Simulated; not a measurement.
Is this AlIn3N4 stable against decomposition?

Computed with DFT PBE, scalar-relativistic, plane waves, PAW. All cells share a 420 eV cutoff and Γ-centred k meshes spaced at most about 0.3 Å⁻¹ (2π included). No spin polarisation.

Energies over the elements count from the elements' standard structures at the same level (N₂ as a molecule), with no fitted energy shifts.

These are static total energies at zero pressure.

The competitors are the elements and 5 reference phases of this chemical system (from databases or known types: Al2InN3, AlIn2N3, AlInN2, AlN, InN), relaxed at the same level; other known phases may be missing.

The candidate was reached from: Al and In ordered on rock salt sites.

```yaml
crystal:
  lattice:
    - [3.24775, 0.00000, 0.00000]
    - [0.00000, 3.24775, 0.00000]
    - [0.00000, 0.00000, 9.14169]
  atoms:
    - { symbol: Al, position: [0.00000, 0.00000, 0.50000] }
    - { symbol: In, position: [0.00000, 0.00000, 0.00000] }
    - { symbol: In, position: [0.50000, 0.50000, 0.26103] }
    - { symbol: In, position: [0.50000, 0.50000, 0.73897] }
    - { symbol: N, position: [0.00000, 0.00000, 0.27114] }
    - { symbol: N, position: [0.50000, 0.50000, 0.50000] }
    - { symbol: N, position: [0.00000, 0.00000, 0.72886] }
    - { symbol: N, position: [0.50000, 0.50000, 0.00000] }
```

Task: Into what would it decompose?

Result: Its formation energy is 0.100 eV/atom. The lowest competing mixture at this composition is this:

```
 phase       space group   source  share of atoms  ΔE_f (eV/atom)
    In                 -  element          0.3750         -0.0017
N₂ gas                 -  element          0.3750           0.000
   AlN  P6_3mc (No. 186)      COD          0.2500          -1.368
```

The lowest database cell of In (-0.0017) lies slightly below the reference, hence the non-zero entry.

The mixture lies at -0.343 eV/atom, and the candidate lies 0.44 eV/atom above it. The candidate matches no cell in the subsets of the Crystallography Open Database and the Materials Project at hand. Such a cell could exist only far from equilibrium.
